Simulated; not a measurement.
A starting guess for Sc:

```
CELL_PARAMETERS angstrom
      3.31000     0.00000     0.00000
     -1.65500     2.86654     0.00000
      0.00000     0.00000     5.27614
ATOMIC_POSITIONS crystal
  Sc 0.33333 0.66667 0.75000
  Sc 0.66667 0.33333 0.25000
```

Question: What pressure does PBE in a plane-wave PAW code find here?

Answer: -0.8 GPa.

Question: Cell and atoms are relaxed under the start's symmetry. What changes?

Answer: The volume shrinks by 1.6 % and the energy changes by -3 meV/atom; space group P6_3/mmc. Structure at the end of this first relaxation, on a coarse k-mesh:
```
CELL_PARAMETERS angstrom
      3.31850     0.00000     0.00000
     -1.65925     2.87390     0.00000
      0.00000     0.00000     5.16477
ATOMIC_POSITIONS crystal
  Sc 0.33333 0.66667 0.75000
  Sc 0.66667 0.33333 0.25000
```

Symmetry was held in the PBE relaxation. The run is not spin-polarised.

Potentials: the later of the program's two PAW sets.
